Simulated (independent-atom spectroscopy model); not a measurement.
# X-ray reflectivity of IrO₂ / WS₂ / LiF / SiO₂

Simulated: specular X-ray reflectivity by Parratt recursion with Névot-Croce roughness and Henke factors; no beam divergence or background; θ is the grazing angle of incidence, not 2θ. Photon energy 17479.3 eV; layers from the top.

| layer | density (g/cm³) | thickness (nm) | roughness of its top (nm) |
| --- | --- | --- | --- |
| IrO₂ | 10.17 | 25.8 | 0.6 |
| WS₂ | 7.42 | 10.5 | 0.36 |
| LiF | 2.25 | 27.5 | 0.68 |
| SiO₂ | 2.2 | substrate | 0.14 |

(θ (°), log₁₀ R): (0.060, -0.03), (0.070, -0.03), (0.080, -0.04), (0.090, -0.04), (0.100, -0.05), (0.110, -0.05), (0.120, -0.06), (0.130, -0.07), (0.140, -0.08), (0.150, -0.10), (0.160, -0.11), (0.170, -0.14), (0.180, -0.19), (0.190, -0.30), (0.200, -0.52), (0.210, -0.85), (0.220, -0.95), (0.230, -0.93), (0.240, -1.23), (0.250, -1.71), (0.260, -1.47), (0.270, -1.33), (0.280, -1.52), (0.290, -1.96), (0.300, -2.05), (0.310, -1.88), (0.320, -1.91), (0.330, -2.12), (0.340, -2.21), (0.350, -2.12), (0.360, -2.17), (0.370, -2.48), (0.380, -2.85), (0.390, -2.56), (0.400, -2.29), (0.410, -2.27), (0.420, -2.53), (0.430, -3.15), (0.440, -3.24), (0.450, -2.78), (0.460, -2.64), (0.470, -2.73), (0.480, -3.03), (0.490, -3.28), (0.500, -3.17), (0.510, -3.13), (0.520, -3.28), (0.530, -3.47), (0.540, -3.39), (0.550, -3.18)

The reflectivity stays below one half from 0.19° on. Away from its ends the grid shows 7 minima deeper than 0.02 in log₁₀ R, and log₁₀ R is -3.2 at 0.55°. Above the critical angle this step would barely resolve the fastest fringes.
